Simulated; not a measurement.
A scan (energy over volume and axial ratio; atoms clamped) gave these values. Computed with r2SCAN (plane waves to 500 eV, PAW, scalar-relativistic).

- Modulus against c/a change at fixed volume, (3/4V)·∂²E/∂(ln c/a)² (fit, atoms clamped): 49 GPa, an upper bound as the atoms could relax

Problem. Of these crystals, all scanned alike, which one is it?
A) La₂SeO₂ (space group P-3m1)
B) Hf₂Ge (space group I4/mcm)
C) SiC (wurtzite)
D) ZrB₂ (AlB2 type, space group P6/mmm)

Solution. A, La₂SeO₂ (space group P-3m1). The others have, for the modulus against c/a change at fixed volume, (3/4V)·∂²E/∂(ln c/a)²: ZrB2 174 GPa, Hf2Ge 100 GPa, SiC 291 GPa

All were relaxed with their symmetry unable to fall. Hf2Ge is run without spin polarisation. La2SeO2 is run without spin polarisation. Spin-orbit coupling is left out. This structure of Hf2Ge comes from the Materials Project and wasn't matched to a measured cell, so whether it has been observed is unchecked. ZrB2 is run without spin polarisation. Clamping the atoms can overstate energies and stresses where they could relax within the symmetry; in ZrB2 symmetry fixes every atom's position, so it changes nothing.

(A scan under strain: stresses follow from slopes of the energy per volume, elastic moduli from its curvatures.)
